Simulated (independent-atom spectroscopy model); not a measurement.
# X-ray reflectivity of NiO / MgO

Simulated: specular X-ray reflectivity by Parratt recursion with Névot-Croce roughness and Henke factors; no beam divergence or background; θ is the grazing angle of incidence, not 2θ. Photon energy 8047.8 eV; layers from the top.

| layer | density (g/cm³) | thickness (nm) | roughness of its top (nm) |
| --- | --- | --- | --- |
| NiO | 6.57 | 5.06 | 0.54 |
| MgO | 3.58 | substrate | 0.74 |

```csv
θ (°),log₁₀ R
0.1,0.00
0.15,-0.01
0.2,-0.01
0.25,-0.02
0.3,-0.36
0.35,-0.66
0.4,-0.89
0.45,-1.11
0.5,-1.32
0.55,-1.54
0.6,-1.77
0.65,-2.00
0.7,-2.25
0.75,-2.51
0.8,-2.79
0.85,-3.06
0.9,-3.29
0.95,-3.43
1,-3.49
1.05,-3.49
1.1,-3.50
1.15,-3.51
1.2,-3.55
1.25,-3.60
1.3,-3.68
1.35,-3.78
1.4,-3.89
1.45,-4.02
1.5,-4.17
1.55,-4.33
1.6,-4.49
1.65,-4.65
1.7,-4.80
1.75,-4.92
1.8,-5.01
1.85,-5.07
1.9,-5.12
1.95,-5.17
2,-5.22
2.05,-5.27
2.1,-5.34
2.15,-5.43
2.2,-5.52
2.25,-5.62
2.3,-5.74
2.35,-5.86
2.4,-5.98
2.45,-6.11
2.5,-6.23
2.55,-6.35
2.6,-6.46
2.65,-6.56
2.7,-6.65
2.75,-6.74
2.8,-6.82
2.85,-6.91
2.9,-7.00
2.95,-7.09
3,-7.19
3.05,-7.30
```

The reflectivity stays below one half from 0.3° on. Away from its ends the grid shows no minima deeper than 0.02 in log₁₀ R, and log₁₀ R is -7.3 at 3.05°.
